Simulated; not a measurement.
Starting cell, BiPt (NiAs type):

```
CELL_PARAMETERS angstrom
      4.42671     0.00000     0.00000
     -2.21335     3.83364     0.00000
      0.00000     0.00000     5.57471
ATOMIC_POSITIONS crystal
  Bi 0.33333 0.66667 0.25000
  Bi 0.66667 0.33333 0.75000
  Pt 0.00000 0.00000 0.50000
  Pt 0.00000 0.00000 0.00000
```

In each cell atom 1 (Bi, nearest neighbour Pt at 2.911 Å; its periodic images, 4.4 Å or more away, move with it) moves by s·(1.000, 0.000, 0.000) (along Cartesian x), the rest being held.

Calculation: PBE (plane waves to 420 eV, PAW, scalar-relativistic). k mesh 10×10×7 (Γ-centred), Fermi-Dirac smearing 0.05 eV. Energies are smeared free energies. Stress and pressure are positive under compression. With partly filled bands, energies and forces of such displacements shift with the k mesh and the smearing. BiPt is run without spin polarisation. BiPt was relaxed with its symmetry unable to fall. Spin-orbit coupling is left out, though Bi and Pt are heavy. The zero of ΔE is the undisplaced structure.

```csv
s (Å),ΔE (meV/cell),P (GPa)
-0.580,1076,…
-0.464,651,4.9
-0.348,…,…
-0.232,150,1.2
-0.116,37,0.3
0.000,0,0.0
0.116,37,0.3
0.232,150,1.2
0.348,…,…
0.464,651,4.9
0.580,1076,…
```

### Question
Fill in the missing entries.

### Answer

- -0.580, P (GPa): 7.8
- -0.348, ΔE (meV/cell): 349
- -0.348, P (GPa): 2.7
- 0.348, ΔE (meV/cell): 349
- 0.348, P (GPa): 2.7
- 0.580, P (GPa): 7.8

(A displaced cell: forces are minus the slopes of the energy, force constants its curvatures, and phonons follow from these.)
